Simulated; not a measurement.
Given:

VPt3:
```
CELL_PARAMETERS angstrom
      3.86931     0.00000     0.00000
      0.00000     3.86931     0.00000
      0.00000     0.00000     3.86931
ATOMIC_POSITIONS crystal
  V  0.00000 0.00000 0.00000
  Pt 0.50000 0.50000 0.00000
  Pt 0.00000 0.50000 0.50000
  Pt 0.50000 0.00000 0.50000
```
The run is spin-polarised.

This is the PBEsol-relaxed structure.

All from PBEsol in a plane-wave PAW code, unless another level is named. Predict the magnetic order.

ferromagnetic.

Space group Pm-3m (Cu3Au type). The first step of the workflow began from a Materials Project structure, measured or hypothetical; the Crystallography Open Database files this formula in space group No. 221, but the cells were not matched. Whether it is the stable phase at ambient conditions was not checked. The cell was relaxed with PBEsol under the symmetry of its start; whether a distortion lowers the energy is not shown. Magnetic state: ferromagnetic, chosen from 4 collinear starts compared on coarse meshes (ties went to the first, and starts can fall back to one state), not a proven ground state. Scalar-relativistic: spin–orbit coupling is off unless named, which matters more the heavier the elements.

Potentials: the later of the program's two PAW sets.
